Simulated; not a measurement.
Property card for C₁₂Be₄O₁₃

C$_{12}$Be$_{4}$O$_{13}$:
Space group Fm-3m (No. 225); a = 20.9359 Å, b = 20.9359 Å, c = 20.9359 Å, α = 90.00°, β = 90.00°, γ = 90.00°

```csv
atom,site,symmetry,x,y,z
O,8c,-43m,0.2500,0.2500,0.2500
Be,32f,.3m,0.2973,0.2973,0.2973
O,96k,..m,0.2120,0.2120,0.3742
C,48g,2.mm,0.0981,0.2500,0.2500
C,48g,2.mm,0.0289,0.2500,0.2500
```
(The calculation used a cell of 58 atoms; values per cell refer to that cell.)

Space group Fm-3m (No. 225); conventional cell a = 20.9359 Å, b = 20.9359 Å, c = 20.9359 Å, α = 90.00°, β = 90.00°, γ = 90.00°.

Method: PBE+D3(BJ) in a plane-wave PAW code. Geometry: relaxed at this level of theory. Other levels are named where they apply.

Cell and energy:

```yaml
volume_per_atom: 39.55 Å³
density: 0.56 g/cm³
Formation energy from the elements (no fitted shifts): -0.97 eV/atom
```

Electronic structure:

```yaml
band_gap: 3.30 eV (smallest direct gap 3.30 eV)
valence_band_maximum: at Γ
conduction_band_minimum: at X (3 equivalent valleys)
```

Mechanics:

```yaml
Bulk modulus (Birch–Murnaghan fit): 29.4 GPa
Pressure derivative B′: 3.6
```

Charges:

```yaml
bader_charges: O -1.73 to -1.26, Be +1.74, C -0.07 to +1.72 e
```

A made-up cell: these elements were put on the sites of a structure type; neither database checked (COD, Materials Project) lists it. Its standing as an ambient phase is unchecked. The cell was relaxed with PBE+D3(BJ) under the symmetry of its start; its stability against distortions is not shown here. The references are the lowest solids computed at this level, not always the standard phases (solids in place of the gases).

Potentials: the later of the program's two PAW sets.
